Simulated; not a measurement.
YbSb (rock salt, Fm-3m), a = b = c = 6.1124 Å, α = β = γ = 90.00°; the cell used has 2 atoms.

Relaxed with PBEsol.

**Question.** Which orbitals make up the states near the Fermi level in plane-wave PAW PBEsol?

**Answer.** Within 0.5 eV of the Fermi level: Yb 4f 92 %. Projections are on Löwdin-orthogonalised atomic valence shells; empty p or d shells of many metals are not among them.

**Question.** Tabulate the density of states.

**Answer.** States/eV per cell of 2 atoms, in 0.25 eV bins, energy from the Fermi level.

```csv
E (eV),total,Yb 4f,Yb 5d,Sb 5p
-7.85,0.00,0.00,0.00,0.00
-7.60,0.00,0.00,0.00,0.00
-7.35,0.00,0.00,0.00,0.00
-7.10,0.00,0.00,0.00,0.00
-6.85,0.00,0.00,0.00,0.00
-6.60,0.00,0.00,0.00,0.00
-6.35,0.00,0.00,0.00,0.00
-6.10,0.00,0.00,0.00,0.00
-5.85,0.00,0.00,0.00,0.00
-5.60,0.00,0.00,0.00,0.00
-5.35,0.00,0.00,0.00,0.00
-5.10,0.00,0.00,0.00,0.00
-4.85,0.00,0.00,0.00,0.00
-4.60,0.00,0.00,0.00,0.00
-4.35,0.00,0.00,0.00,0.00
-4.10,0.00,0.00,0.00,0.00
-3.85,0.07,0.00,0.03,0.04
-3.60,0.36,0.00,0.12,0.18
-3.35,0.61,0.00,0.19,0.31
-3.10,0.98,0.01,0.28,0.52
-2.85,1.43,0.02,0.37,0.79
-2.60,1.65,0.02,0.34,1.01
-2.35,1.55,0.02,0.25,1.09
-2.10,0.50,0.02,0.10,0.30
-1.85,0.92,0.03,0.22,0.59
-1.60,1.45,0.06,0.37,0.93
-1.35,1.85,0.13,0.48,1.14
-1.10,2.56,0.34,0.66,1.47
-0.85,6.48,1.73,1.60,3.04
-0.60,3.60,2.41,0.34,0.83
-0.35,45.44,44.81,0.32,0.25
-0.10,6.90,5.08,0.66,1.08
0.15,2.08,0.85,0.35,0.83
0.40,0.81,0.20,0.19,0.40
0.65,0.39,0.07,0.11,0.21
0.90,0.26,0.03,0.09,0.13
1.15,0.25,0.01,0.13,0.10
1.40,0.27,0.01,0.18,0.08
1.65,0.33,0.01,0.25,0.06
1.90,0.44,0.01,0.33,0.07
2.15,0.56,0.01,0.42,0.09
2.40,0.71,0.01,0.54,0.10
2.65,0.93,0.01,0.72,0.11
2.90,1.09,0.01,0.81,0.12
3.15,1.32,0.01,0.92,0.13
3.40,1.64,0.01,1.07,0.14
3.65,1.58,0.00,1.02,0.10
3.90,2.18,0.00,1.34,0.13
4.15,2.79,0.00,1.79,0.17
4.40,3.00,0.00,1.91,0.17
4.65,2.71,0.00,1.79,0.20
```

The workflow started from an entry of the Crystallography Open Database (COD). Its standing as an ambient phase is unchecked. Symmetry was held in the PBEsol relaxation; its stability against distortions is not shown here. The workflow began spin-polarised and lost its moments. The 4f shell is in the valence. No Hubbard U is applied. Yb in YbSb is essentially trivalent, with a localised, magnetic 4f hole; this run without moments instead mostly fills the hole (about 13.65 4f electrons) and puts a narrow, nearly full 4f band just below the Fermi level, closer to divalent Yb, so the large 4f weight there is a failure of the method and not a guide to measured spectra. Scalar-relativistic: spin–orbit coupling is off unless named, which matters more the heavier the elements.

Potentials: the later of the program's two PAW sets.
